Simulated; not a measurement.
Task: Na2Te (anti-fluorite, Fm-3m) is relaxed with DFT-r²SCAN with PAW potentials. What lattice parameters of the conventional cell result?

Result: a = 7.279 Å.

Task: Is it a metal or does it have a gap at this level?

Result: A gap of 2.67 eV, direct.

The workflow started from a Materials Project entry (that database holds measured and hypothetical structures alike); the Crystallography Open Database files this formula in space group No. 225, but the cells were not matched. Its standing as an ambient phase is unchecked. The cell was relaxed with r²SCAN under the symmetry of its start; its stability against distortions is not shown here. Spin–orbit coupling is left out wherever it is not named.

Potentials: the later of the program's two PAW sets.
